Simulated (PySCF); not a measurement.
## C3H4N2O (SMILES C1=NCN=CO1): properties at several levels of theory

**Molecular properties.** Dipole moment: 1.13 D (PBE/def2-TZVP, PySCF) [1]. Dipole moment: 1.27 D (ωB97X/def2-TZVP, PySCF) [1]. Highest occupied level: -6.01 eV (PBE/def2-TZVP, PySCF) [1]. Highest occupied level: -9.89 eV (ωB97X/def2-TZVP, PySCF) [1]. Mean static polarisability: 49.1 bohr³ (PBE/def2-TZVP, PySCF) [1]. Mean static polarisability: 47.4 bohr³ (ωB97X/def2-TZVP, PySCF) [1]. Orbital gap: 4.10 eV (PBE/def2-TZVP, PySCF) [1]. Orbital gap: 11.42 eV (ωB97X/def2-TZVP, PySCF) [1].

[1] gas phase, geometry PBE0-D3(BJ)/def2-SVP.

Each value carries the errors of the level beside it; levels differ from row to row.
